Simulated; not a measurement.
**Zr4H and its competing phases**

Computed with DFT PBE, scalar-relativistic, plane waves, PAW. All cells share a 420 eV cutoff and Γ-centred k meshes spaced at most about 0.3 Å⁻¹ (about 0.25 or finer for metals, 2π included). No spin polarisation.

Formation energies are uncorrected and refer to the elements' standard structures at the same level (H₂ as a molecule).

All energies are static (0 K, no zero-point motion). With hydrogen, zero-point motion can shift formation energies by some tens of meV/atom.

The competitors are the elements and 3 reference phases of this chemical system (from databases or known types: ZrH, ZrH2, ZrH3), relaxed at the same level; other known phases may be missing.

The candidate was reached from: a relaxed cell, shaken at random and relaxed again.

```xyz
10
Lattice="6.6564 0.0000 0.0000 0.0000 3.9056 3.6735 0.0000 -3.9056 3.6735" Properties=species:S:1:pos:R:3 pbc="T T T"
Zr    3.3282   -1.7082    2.8511
Zr    0.0000    1.7483    2.8261
Zr    1.5752    0.0000    0.7952
Zr    4.9319    0.0000    4.9358
Zr    3.3282    1.7082    2.8511
Zr    0.0000   -1.7483    2.8261
Zr    1.7245    0.0000    4.9358
Zr    5.0812    0.0000    0.7952
H     0.0000    0.0000    3.8673
H     3.3282    0.0000    6.4187
```

Question: Is it stable, and against what?

Answer: Not stable. Its formation energy is -0.102 eV/atom. The lowest competing mixture at this composition is this:

```json
{"phase": "Zr", "space group": "-", "source": "element", "share of atoms": "0.6000", "ΔE_f (eV/atom)": "-0.0009"}
{"phase": "ZrH", "space group": "P4_2/mmc (No. 131)", "source": "COD", "share of atoms": "0.4000", "ΔE_f (eV/atom)": "-0.433"}
```

The lowest database cell of Zr (-0.0009) lies slightly below the reference, hence the non-zero entry.

The mixture lies at -0.174 eV/atom, and the candidate lies 72 meV/atom above it. The candidate matches no cell in the subsets of the Crystallography Open Database and the Materials Project at hand. It is metastable at best. Whether it is a true minimum wasn't tested by phonons.
